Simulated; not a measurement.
Crystals of one space group, with the same sites and like axis ratios (P6_3/mmc), relaxed and computed with an electronic-structure code at the PBE level (PAW).

```tsv
crystal	a (Å)	V (Å³/atom)	ΔH_f (eV/atom)	B₀ by P(V) fit (GPa)	spin order and moments (μB)
V2Ge	4.333	13.77	-0.21	167	ferromagnetic; net 0.03 per atom; largest site about 0.1
Y2Ge	5.171	24.61	-0.54	62.5	not spin-polarised
Zr2Ge	4.866	19.66	-0.59	117	not spin-polarised
GeMo2	(withheld)	(withheld)	(withheld)	(withheld)	not spin-polarised
Hf2Ge	4.819	19.19	-0.41	123	not spin-polarised
Ta2Ge	4.647	17.05	-0.06	183	not spin-polarised
GeW2	4.543	15.67	0.49	231	not spin-polarised
```

Problem. What belongs in the gaps?

Solution. 
- GeMo2, a (Å): 4.532
- GeMo2, V (Å³/atom): 15.40
- GeMo2, ΔH_f (eV/atom): 0.14
- GeMo2, B₀ by P(V) fit (GPa): 212

Spin orders computed, not proven ground states: V2Ge, P6_3/mmc (Ge on 2c, V on 2a, V on 2d) ferromagnetic. Constructed cells (a structure type filled with these elements, in neither database checked): V2Ge, P6_3/mmc (Ge on 2c, V on 2a, V on 2d); Y2Ge, P6_3/mmc (Ge on 2c, Y on 2a, Y on 2d); Zr2Ge, P6_3/mmc (Ge on 2c, Zr on 2a, Zr on 2d); GeMo2, P6_3/mmc (Ge on 2c, Mo on 2a, Mo on 2d); Hf2Ge, P6_3/mmc (Ge on 2c, Hf on 2a, Hf on 2d); Ta2Ge, P6_3/mmc (Ge on 2c, Ta on 2a, Ta on 2d); GeW2, P6_3/mmc (Ge on 2c, W on 2a, W on 2d). All cells were relaxed under the symmetry of their starts (and spin orders); stability against distortions was not tested throughout. Rows with no word on spin ran without spin polarisation. Spin–orbit coupling is left out wherever it is not named.

Potentials: the later of the program's two PAW sets.

Formation energies count from the lowest solids of the elements computed at the same level, not from gases.
